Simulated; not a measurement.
## Ca2AsAt (space group R-3m, from a cell of Ca2AsI)

The computed numbers are results of PBEsol, scalar-relativistic (no spin polarisation) in a plane-wave PAW code at 600 eV, 6×6×6 k-mesh, Gaussian smearing of 0.05 eV; PAW files: the program's generated set soft_2.

```cif
data_structure
_symmetry_space_group_name_H-M 'P 1'
_symmetry_Int_Tables_number 1
_cell_length_a 7.9235
_cell_length_b 7.9235
_cell_length_c 7.9235
_cell_angle_alpha 31.964
_cell_angle_beta 31.964
_cell_angle_gamma 31.964
_cell_volume 123.85
loop_
_atom_site_label
_atom_site_type_symbol
_atom_site_fract_x
_atom_site_fract_y
_atom_site_fract_z
_atom_site_occupancy
Ca1 Ca 0.22986 0.22986 0.22986 1
Ca2 Ca 0.77014 0.77014 0.77014 1
As1 As 0.50000 0.50000 0.50000 1
At1 At 0.00000 0.00000 0.00000 1
```

The start was a prototype's sites filled with these elements, not a measured cell.

The cell is relaxed to zero pressure at this level.

Path: Γ–T–H2 | H0–L–Γ–S0 | S2–F–Γ, with Γ = (0.000, 0.000, 0.000), T = (0.500, 0.500, 0.500), H2 = (0.815, 0.185, 0.500), H0 = (0.500, -0.185, 0.185), L = (0.500, 0.000, 0.000), S0 = (0.343, -0.343, 0.000), S2 = (0.657, 0.000, 0.343), F = (0.500, 0.000, 0.500) in reciprocal vectors of the calculation's cell.

Task: Is it a metal or an insulator, and if it has a gap, where are the band edges on this path?

Result: An insulator with a gap of 1.47 eV on the path, the valence band topping at Γ and the conduction band bottoming at F; the smallest direct gap is 1.67 eV.

Bands as a text map, energy in eV from the Fermi level (dashes), each leg drawn with the same width:
```
  4.86 |        ** ******  **** * * *     **   *******  ** *   
  4.57 |     ***    *    **** *****           *    ** **  **   
  4.29 |    *     ******* ******** * *   ********************* 
  4.00 |****    ***************** *************************  **
  3.71 |** ********* *** ***  ****  * *** *****    **   ****  *
  3.43 |    ****** ***  *  ***   **  *   * **  ****  ****  *   
  3.14 |*****    ** ****    *     ************ ******    ** ***
  2.86 |  ****** ***  ***********   **  **    **** *       * * 
  2.57 |  ** **** *       ***    *****   *****      *    ** ** 
  2.29 |*****   ***      *   *******  ***  *******   ****    **
  2.00 |         * ****** **        **   **** *** ****     **  
  1.71 |        * *  *      *      **    *       *    *******  
  1.43 |    ****   **        ******  *            *       *    
  1.14 |  **                          * *          **    *   * 
  0.86 |**                             *             ****     *
  0.57 |                                                       
  0.29 |                                                       
  0.00 |-------------------------------------------------------
 -0.29 |                                                       
 -0.57 |                                                       
 -0.86 |**********                 ********                ****
 -1.14 |**      **** *****   ****** ****** *  ************* ***
 -1.43 |  *       ***     **********     *****      *    ****  
 -1.71 |   *      ** *    **        *     *  *    **           
 -2.00 |    *    *  * ****         *          ****         *   
 -2.29 |     *  *    *  **        *        ****  **********    
 -2.57 |**********        ***    *   *****                  ***
 -2.86 |        * *          **** ****    *               ** * 
        Γ      T      HH       L       Γ       SS      F      Γ
```

Kohn–Sham gaps of semilocal functionals lie under measured ones, often by a third or more. Scalar-relativistic only: spin–orbit splittings of the heavy atoms' levels are missing. The cutoff lies a little under the one recommended for one of the datasets.

The PBEsol single point behind this (4 atoms in its input) needed 36 s on 4 threads (processor not recorded). Launch command: `dft run input.yaml --threads 4 --pin off --max-ram 4096MiB --backend cpu --events-out ev --progress --plain --runs-dir out`. The program was a development build.
